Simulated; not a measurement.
One stationary structure of SiO$_{2}$. Space group I4/mcm (No. 140). Calculation: PBEsol (plane waves to 420 eV, PAW, scalar-relativistic).

Space group I4/mcm (No. 140); a = b = 4.434 Å, c = 4.731 Å, α = β = γ = 90.00°

| atom | site | symmetry | x | y | z |
|---|---|---|---|---|---|
| O | 8h | m.2m | 0.1918 | 0.3082 | 0.0000 |
| Si | 4a | 422 | 0.0000 | 0.0000 | 0.2500 |
(The calculation used a cell of 6 atoms; values per cell refer to that cell.)

For SiO2, the volume per atom comes out as 7.75 Å³ and the density is 4.29 g/cm³. The band gap comes out as zero (metallic), the density of states at the Fermi level is about 0.30 states/eV/atom (0.05 eV Fermi–Dirac broadening, 15×15×15 k-mesh) and the shortest distances comes out as O–Si 2.00 Å; O–O 2.28 Å; Si–Si 2.37 Å. The k-mesh comes out as 15×15×15.

Band energies at high-symmetry points (eV from the Fermi level; labels of this space group; no spin-orbit coupling), from −5 eV up to 5.0 eV:

```tsv
point	energies
Γ	-3.19 -2.89 -2.59 -1.89 -1.41 -0.15 -0.15 1.08
X	-4.89 -3.77 -2.90 -2.15 -2.11 -1.50 -1.25 3.74 4.21
P	-2.94 -2.94 -1.47 -1.47 4.13 4.13
N	-3.62 -3.62 -2.80 -2.80 -0.29 -0.29 3.56 3.56
M	-4.56 -2.18 -2.18 -1.55 -1.40 0.04 0.04 3.35
S	-4.60 -2.18 -2.17 -1.61 -1.35 -0.04 0.04 3.38
S0	-4.60 -2.18 -2.17 -1.61 -1.35 -0.04 0.04 3.38
R	-4.65 -2.18 -2.17 -1.67 -1.31 -0.09 0.01 3.42
```

No spin polarisation in the result.

The run could not lose the symmetry of its start.

The first start was generated by placing the elements on the sites of a structure type. Materials Project lists a structure of SiO2 in the same space group, I4/mcm (No. 140); the sites were not compared with it, nor with measured phases. Known forms of SiO2 include space group No. 92, 136, 152, 154.
